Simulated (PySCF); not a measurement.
A molecule has these computed properties:

- mean static polarisability (PBE0/def2-TZVPD, PySCF; gas phase, geometry r2SCAN-D4/def2-TZVPD) = 33.1 bohr³
- mean static polarisability (ωB97X/def2-TZVPD, PySCF; gas phase, geometry PBE0-D3(BJ)/def2-TZVPD) = 32.7 bohr³
- dipole moment (ωB97X/def2-TZVPD, PySCF; gas phase, geometry PBE0-D3(BJ)/def2-TZVPD) = 3.13 D
- dipole moment (PBE/def2-TZVPD, PySCF; gas phase, geometry r2SCAN-D4/def2-TZVPD) = 2.80 D
- mean static polarisability (PBE/def2-TZVPD, PySCF; gas phase, geometry r2SCAN-D4/def2-TZVPD) = 33.6 bohr³
- mean static polarisability (r2SCAN/def2-TZVPD, PySCF; gas phase, geometry PBE0-D3(BJ)/def2-TZVPD) = 32.4 bohr³
- dipole moment (r2SCAN/def2-TZVPD, PySCF; gas phase, geometry PBE0-D3(BJ)/def2-TZVPD) = 2.95 D
- dipole moment (PBE0/def2-TZVPD, PySCF; gas phase, geometry r2SCAN-D4/def2-TZVPD) = 3.07 D
- dipole moment (ωB97X/def2-TZVPD, PySCF; gas phase, geometry r2SCAN-D4/def2-TZVPD) = 3.10 D

Problem. To which candidate do these values belong?
A. HIZn (SMILES [ZnH][I])
B. OZn (SMILES [O]=[Zn])
C. FZn (SMILES [F][Zn], multiplicity 2)
D. CH3Zn (SMILES [CH3][Zn], multiplicity 2)

Solution. C, FZn (SMILES [F][Zn], multiplicity 2). The others differ: HIZn (SMILES [ZnH][I]) has dipole moment 1.14 D (PBE/def2-TZVPD, PySCF; gas phase, geometry B3LYP-D3(BJ)/def2-TZVP) and mean static polarisability 66.0 bohr³ (PBE/def2-TZVPD, PySCF; gas phase, geometry B3LYP-D3(BJ)/def2-TZVP); CH3Zn (SMILES [CH3][Zn], multiplicity 2) has dipole moment 0.20 D (r2SCAN/def2-TZVPD, PySCF; gas phase, geometry PBE-D3(BJ)/def2-TZVP) and dipole moment 0.31 D (PBE/def2-TZVPD, PySCF; gas phase, geometry TPSSh-D3(BJ)/def2-TZVP); OZn (SMILES [O]=[Zn]) has dipole moment 6.00 D (PBE0/def2-TZVPD, PySCF; gas phase, geometry PBE0-D3(BJ)/def2-TZVPD) and dipole moment 5.39 D (PBE/def2-TZVPD, PySCF; gas phase, geometry PBE0-D3(BJ)/def2-TZVPD).
